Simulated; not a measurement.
Input for the program (plane-wave DFT, PAW):

```yaml
crystal:
  lattice:
    - [4.3973830018, 0.0, 0.0]
    - [0.0, 4.3973830018, 0.0]
    - [0.0, 0.0, 4.3973830018]
  atoms:
    - { symbol: Cd, position: [0.0, 0.0, 0.0] }
    - { symbol: Mo, position: [0.0, 0.5, 0.5] }
    - { symbol: Mo, position: [0.5, 0.0, 0.5] }
    - { symbol: Mo, position: [0.5, 0.5, 0.0] }
basis:
  ecutwfc: 420
kpoints:
  mp_grid: { grid: [10, 10, 10] }
hamiltonian:
  xc: pbesol
scf:
  occupations: { method: gaussian, width: 0.1 }
output:
  forces: true
  stress: true
  eigenvalues: true
```

Run as
```bash
dft run input.yaml --threads 1 --pin off --max-ram 1331MiB --backend cpu --events-out ev --progress --plain --runs-dir out
```

These are results of DFT PBEsol, scalar-relativistic, plane waves, PAW, not measurements.

From the run's log, abridged (iterations and final results):

```
SCF iter   1: F=—  HF=-22871.893772 eV  |F-HF|=—  |Δ(HF+E_count)|=         —  Δρ=7.25e-3  dr2=4.68e-2  ethr=1.77e-3  ⟨swp⟩=4.9  Hψ=6675  notcnv=0
SCF iter   2: F=—  HF=-22871.886765 eV  |F-HF|=—  |Δ(HF+E_count)|=   7.01e-3  Δρ=3.31e-3  dr2=9.31e-3  ethr=7.54e-5  ⟨swp⟩=2.2  Hψ=3235  notcnv=0
SCF iter   3: F=—  HF=-22871.884032 eV  |F-HF|=—  |Δ(HF+E_count)|=   2.73e-3  Δρ=5.47e-4  dr2=1.93e-4  ethr=1.50e-5  ⟨swp⟩=2.0  Hψ=2607  notcnv=0
SCF iter   4: F=—  HF=-22871.884002 eV  |F-HF|=—  |Δ(HF+E_count)|=   2.98e-5  Δρ=1.18e-4  dr2=1.31e-5  ethr=3.11e-7  ⟨swp⟩=2.2  Hψ=2781  notcnv=0
SCF iter   5: F=—  HF=-22871.884069 eV  |F-HF|=—  |Δ(HF+E_count)|=   6.68e-5  Δρ=3.93e-5  dr2=1.17e-6  ethr=2.11e-8  ⟨swp⟩=2.2  Hψ=3362  notcnv=0
SCF iter   6: F=-22871.884069 eV  HF=-22871.884069 eV  |F-HF|=2.26e-8  |Δ(HF+E_count)|=   3.39e-7  Δρ=9.56e-6  dr2=5.62e-8  ethr=1.61e-10  ⟨swp⟩=5.9  Hψ=8623  notcnv=0
SCF 1 converged in 6 iterations: F = -22871.884069 eV  dr2 = 5.62e-8
SCF converged after 6 iterations
Free energy (F): -22871.884069 eV
Harris-Foulkes:  -22871.884069 eV  (|F-HF|=2.26e-8)
Internal energy: -22871.870298 eV  (E = F + TS)
E sigma→0 (E₀):  -22871.877184 eV
Entropy (-TS):   -0.013770 eV (-3.443 meV/atom)
Fermi energy:    14.229022 eV
--- Per-component energies (eV) ---
  E_band       = -818.242095
  E_kinetic    = 1797.536583
  E_local      = -6122.218400  (includes V_loc(G=0)·N_el)
  E_nonlocal   = 468.957774
  E_hartree    = 2447.753039
  E_xc         = -709.972698
  E_vxc        = -889.578695  (∫ρ·V_xc dr)
  E_paw        = -13441.202438  (= ΣΔE_a)
  E_vpaw       = -968.449073  (= ΣTr[D̂ρ^β])
  E_aug_tail   = 0.000125  (compensation charges beyond the density's cutoff)
  E_ewald      = -7313.694141
  E_core_change = 0.969858  (= ΣΔE_core)
  E_smearing   = -0.013770  (= −TS)
--- Forces (eV/Å), atoms counted from 1 ---
  atom   1  Cd     0.00000000     0.00000000     0.00000000
  atom   2  Mo     0.00000000     0.00000000     0.00000000
  atom   3  Mo     0.00000000     0.00000000     0.00000000
  atom   4  Mo     0.00000000     0.00000000     0.00000000
--- Stress (GPa, compression-positive) ---
      -33.484322       0.000000       0.000000
        0.000000     -33.484322       0.000000
        0.000000       0.000000     -33.484322
  P = ⅓ Tr σ = -33.4843 GPa (-334.843 kbar)
--- Band table (eV; the first three rows and the last of 56) ---
  k-point 0: bands = ["-87.7961", "-48.8616", "-48.8616", "-48.8616", "-46.8711", "-46.8047", "-46.8047", "-21.0257", "-21.0257", "-21.0257", "-20.8396", "-20.8396", "-20.8396", "-20.6810", "-20.6810", "-20.6810", "6.0536", "6.0536", "6.1234", "6.1234", "6.1234", "7.4749", "10.4458", "12.0329", "12.0329", "12.0329", "12.2195", "12.2195", "14.8425", "14.8425", "14.8425", "15.8389", "15.8389", "15.8953", "15.8953", "15.8953", "16.5548", "17.0248"]
  k-point 1: bands = ["-87.7962", "-48.8616", "-48.8616", "-48.8616", "-46.8697", "-46.8062", "-46.8047", "-21.0211", "-21.0211", "-21.0184", "-20.8410", "-20.8410", "-20.8401", "-20.6896", "-20.6845", "-20.6845", "6.0620", "6.0698", "6.1259", "6.1311", "6.1311", "7.5700", "10.5092", "12.0465", "12.0657", "12.0657", "12.1469", "12.2907", "14.5972", "14.5972", "14.8012", "15.4830", "15.8243", "15.8334", "15.8888", "15.8888", "16.4561", "17.0251"]
  k-point 2: bands = ["-87.7962", "-48.8617", "-48.8616", "-48.8616", "-46.8655", "-46.8102", "-46.8047", "-21.0080", "-21.0080", "-20.9971", "-20.8454", "-20.8454", "-20.8413", "-20.7144", "-20.6938", "-20.6938", "6.0839", "6.1121", "6.1324", "6.1515", "6.1515", "7.8519", "10.6774", "11.9086", "12.0837", "12.1546", "12.1546", "12.4989", "14.1787", "14.1787", "14.6926", "14.8296", "15.5257", "15.6550", "15.6550", "15.7994", "16.1907", "17.0258"]
  k-point 55: bands = ["-87.7961", "-48.8616", "-48.8616", "-48.8616", "-46.8266", "-46.8266", "-46.8266", "-21.1061", "-21.0153", "-21.0153", "-21.0153", "-20.7245", "-20.7245", "-20.7245", "-20.6728", "-20.6728", "6.0633", "6.0633", "6.0633", "6.3028", "6.3028", "9.4891", "11.5787", "11.5787", "11.5787", "13.4333", "13.4333", "13.4333", "13.9894", "13.9894", "13.9894", "14.7692", "14.7692", "14.7692", "14.9910", "15.2790", "15.2790", "16.6307"]
```

The run converged.

Run time: the PBEsol single point behind this (4 atoms in its input) needed 16 s of wall time on one thread (processor not recorded). The program was a development build.
